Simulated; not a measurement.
AlMgScO4:
```xyz
7
Lattice="3.2131 0.0000 0.0000 -1.6065 2.7826 0.0000 0.0000 0.0000 39.0000" Properties=species:S:1:pos:R:3 pbc="T T F"
O      0.0000     0.0000    22.6792
Al     0.0000     1.8551    16.8297
O      0.0000     1.8551    18.5202
Mg     1.6065     0.9275    22.6493
O      1.6065     0.9275    20.5366
Sc     0.0000     0.0000    19.8636
O      0.0000     0.0000    16.3208
```
Free-standing layer in the xy plane with vacuum along z and no interaction between images.

In-plane strain on the r²SCAN+D4-relaxed layer, atoms relaxed; plane-wave PAW r²SCAN+D4. Strained cells keep their symmetry and size, so buckling under compression is not allowed; words on stability below refer to the unstrained layer.

```
strain x / y (%)  ΔE (meV/atom)  tension xx (N/m)  tension yy (N/m)  thickness (Å)
----------------  -------------  ----------------  ----------------  -------------
-4 / -4                    48.2            -16.43            -16.43           6.71
-2 / -2                    11.5             -7.55             -7.55           6.51
-1 / 0                      1.0             -2.41             -1.11           6.40
0 / 0                       0.0              0.00              0.00           6.36
1 / 0                       0.9              2.28              1.07           6.32
2 / 2                       9.5              5.41              5.41           6.32
4 / 4                      36.5             11.34             11.34           6.10
```

Space group P3m1 (InGaZnO4 single slab-type). The layer was typed in or built on a layer type; whether it exists free-standing was not checked. The cell was relaxed with r²SCAN+D4 under the symmetry of its start; whether a distortion lowers the energy is not shown. The run is not spin-polarised.

Potentials: the later of the program's two PAW sets.
